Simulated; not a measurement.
**CoGe3Pd: balancing the decomposition**

The calculation used DFT PBE, scalar-relativistic, plane waves, PAW. Settings: cutoff 420 eV, Γ-centred meshes spaced at most about 0.3 Å⁻¹, and about 0.25 Å⁻¹ or finer for metals (2π included), Gaussian smearing. No spin polarisation.

The zero of energy is the elements' standard structures at the same level; no fitted shifts are applied.

All energies are static (0 K, no zero-point motion).

A trial structure of CoGe3Pd (reached from: AlFe3H type (Pm-3m); relaxed: space group Pm-3m (No. 221), a = 4.499 Å) has a formation energy of 0.209 eV/atom. At its composition the lowest mixture among the elements and 14 reference phases computed alike (others may be missing) consists of these:

| phase | source | ΔE_f (eV/atom) |
| --- | --- | --- |
| CoGe2 (Cmce) | Materials Project | -0.146 |
| GePd (Pnma) | Materials Project | -0.456 |

Q: Write the balanced decomposition and find its energy per atom, per formula unit and per mole of formula units.

A: Balancing Co, Ge and Pd gives CoGe3Pd → CoGe2 + GePd. The left side holds 5 atoms, and the products take 3/5 (CoGe2) and 2/5 (GePd) of them. The mixture therefore lies at 3/5 × (-0.146) + 2/5 × (-0.456) = -0.270 eV/atom. The reaction energy is -0.270 − (0.209) = -0.479 eV/atom. Times 5 atoms that is -2.395 eV per CoGe3Pd, and times 96.485 it is -231 kJ per mole of CoGe3Pd. Decomposition is downhill, so the trial structure is unstable against this mixture.
